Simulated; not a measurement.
Consider the following.

NiPt:
```xyz
2
Lattice="1.3513 0.7802 4.2330 -1.3513 0.7802 4.2330 0.0000 -1.5603 4.2330" Properties=species:S:1:pos:R:3 pbc="T T T"
Ni     0.0000     0.0000     0.0000
Pt     0.0000     0.0000     6.3495
```
The run is spin-polarised; directions of the spins, atom by atom: ↓ ↓ (the moment on Pt is much the smaller).

This is the r²SCAN-relaxed structure.

Question: All from DFT-r²SCAN with PAW potentials, unless another level is named. Predict the density of states at the Fermi level.

Answer: 0.61 states/eV per atom (mean over ±0.08 eV).

Question: And the formation energy from the elements (no fitted shifts)?

Answer: -0.11 eV/atom.

Space group R-3m. The workflow started from a Materials Project entry (that database holds measured and hypothetical structures alike); the Crystallography Open Database copy checked does not list it. With Ni and Pt taken as one species the cell has the higher symmetry Fm-3m, so it may be an ordered model of a mixed-site phase. Its standing as an ambient phase is unchecked. Symmetry was held in the r²SCAN relaxation; its stability against distortions is not shown here. Magnetic state: ferromagnetic, chosen from 5 collinear starts compared on coarse meshes (ties went to the first, and starts can fall back to one state), not a proven ground state. Other orbital occupations within this spin state were not tried. The references are the lowest solids computed at this level, not always the standard phases. Spin–orbit coupling is left out wherever it is not named.

Potentials: the later of the program's two PAW sets.
